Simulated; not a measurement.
NbGa$_{3}$:
```
CELL_PARAMETERS angstrom
     -1.91235     1.91235     4.40070
      1.91235    -1.91235     4.40070
      1.91235     1.91235    -4.40070
ATOMIC_POSITIONS crystal
  Ga 0.50000 0.50000 0.00000
  Ga 0.75000 0.25000 0.50000
  Ga 0.25000 0.75000 0.50000
  Nb 0.00000 0.00000 0.00000
```

Relaxed with PBE. Special points in fractions of this cell's reciprocal vectors: Γ (0.000, 0.000, 0.000); X (0.000, 0.000, 0.500); P (0.250, 0.250, 0.250); N (0.000, 0.500, 0.000); M (0.500, 0.500, -0.500); S (0.297, 0.703, -0.297); S0 (-0.297, 0.297, 0.297); R (-0.094, 0.094, 0.500); G (0.500, 0.500, -0.094).

Question: List the band energies nearest the Fermi level at these points for the unnamed program at the PBE level (PAW).

Answer: In eV from the Fermi level; about four levels below and three above (degenerate sets whole), none deeper than 8.9 eV; points with the same levels are listed once.

```json
[
 {"k": "Γ", "below": "-2.57 -2.26 -2.26 -0.35", "above": "0.34 1.66 1.66"},
 {"k": "X", "below": "-4.42 -3.28 -3.14 -2.26", "above": "1.36 1.71 2.00"},
 {"k": "P", "below": "-5.04 -2.72 -2.72 -2.14", "above": "0.80 1.36 2.13"},
 {"k": "N", "below": "-4.41 -2.44 -1.44 -0.43", "above": "1.16 2.28 2.38"},
 {"k": "M", "below": "-3.35 -1.55 -1.55 -1.08", "above": "0.05 0.05 0.36"},
 {"k": "S", "below": "-2.39 -1.95 -1.55 -0.29", "above": "0.68 0.98 2.01"},
 {"k": "R", "below": "-4.10 -3.15 -2.58 -2.11", "above": "0.87 1.71 1.96"}
]
```

Space group I4/mmm. The workflow started from an entry of the Crystallography Open Database (COD, 293 K). Whether it is the stable phase at ambient conditions was not checked. Symmetry was held in the PBE relaxation; whether a distortion lowers the energy is not shown. The run is not spin-polarised. Scalar-relativistic: spin–orbit coupling is off unless named, which matters more the heavier the elements.

Potentials: the later of the program's two PAW sets.
